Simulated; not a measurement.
# BaCd2Ge2 squeezed and stretched

A database entry relaxed whole under r2SCAN (I4/mmm):

```
Ba Cd Ge
1.0
    -2.35691    2.35691    5.66359
     2.35691   -2.35691    5.66359
     2.35691    2.35691   -5.66359
Ba Cd Ge
1 2 2
Direct
  0.00000 0.00000 0.00000
  0.75000 0.25000 0.50000
  0.25000 0.75000 0.50000
  0.38689 0.38689 0.00000
  0.61311 0.61311 0.00000
```

The cell was scaled uniformly, its shape held, and the atoms relaxed at each volume with plane-wave PAW DFT (r2SCAN, 500 eV, 10×10×10 Γ-centred mesh, fermi-dirac occupations of width 0.100 eV; no spin, no spin-orbit coupling). One row is withheld.

```tsv
volume (Å³/atom)	energy over the lowest (meV/atom)	pressure (GPa)
23.659	16.2	3.68
24.162	?	?
24.666	1.6	1.09
25.169	0.0	0.00
25.672	1.6	-0.97
26.176	6.1	-1.83
26.679	13.2	-2.60
```

Question: Fit the pressures of the other rows to the third-order Birch-Murnaghan form.

Answer: With f = [(V₀/V)^(2/3) − 1]/2 and P = 3B₀f(1 + 2f)^(5/2)[1 + 3(B₀′ − 4)f/2], least squares gives V₀ = 25.17 Å³ an atom, B₀ = 51.3 GPa and B₀′ = 4.7; the rows miss the fit by less than 0.01 GPa. The slope of the energies differs from these pressures by less than 0.05 GPa.

Question: What does the withheld row hold?

Answer: The fit gives 2.31 GPa at 24.162 Å³; the run gave 2.31 GPa and 6.9 meV an atom.

Caveats: the shape of the cell was held, so B₀ is an upper bound where the axes differ in stiffness; 0 K, fixed nuclei; the symmetry was kept, and this need not be the phase that is stable at 0 K; one mesh for all volumes; pressure is positive in compression.

Time and hardware: 8 timed runs behind this (inputs of 5 atoms) needed 2.2 to 2.5 min of wall time each (median 2.2 min), on 2 threads of Arm Neoverse V1. Launch command: `dft run input.yaml --threads 2 --pin off --max-ram 5632MiB --backend cpu --events-out ev --progress --plain --runs-dir out`. The hosts were shared, and the program was a development build.
